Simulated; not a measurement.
Input and command of a calculation (plane waves; scalar-relativistic PAW potentials unless the input names others):

```yaml
crystal:
  lattice:
    - [3.316539288, 0.0, 0.0]
    - [0.0, 3.316539288, 0.0]
    - [0.0, 0.0, 4.4609432531]
  atoms:
    - { symbol: Al, position: [0.5, 0.5, 0.5] }
    - { symbol: Tl, position: [0.0, 0.0, 0.0] }
basis:
  ecutwfc: "400 K"
kpoints:
  mp_grid: { grid: [18, 18, 12] }
hamiltonian:
  xc: pbe
scf:
  occupations: { method: gaussian, width: 0.1 }
  max_iter: 60
output:
  forces: true
  eigenvalues: true
  stress: true
```

```bash
dft run input.yaml --threads 1 --pin off --max-ram 2560MiB --backend cpu --events-out ev --progress --plain --runs-dir out
```

Problem. Will this input run?

Solution. The program refuses it, because of a cutoff in the wrong unit (basis.ecutwfc: 420 → "400 K"). With the sound run's settings it is accepted.

Abridged log:
```
Error: inconsistent input (basis.ecutwfc, kpoints): the smallest per-k basis holds n_pw = 0 plane waves (k-point 1, counted from 0 among those solved) but the deck needs at least 9 band(s) per channel, and no run solves more bands than the smallest per-k basis has plane waves; raise basis.ecutwfc until the smallest per-k basis, which caps the automatic band count, holds at least 9 plane waves
```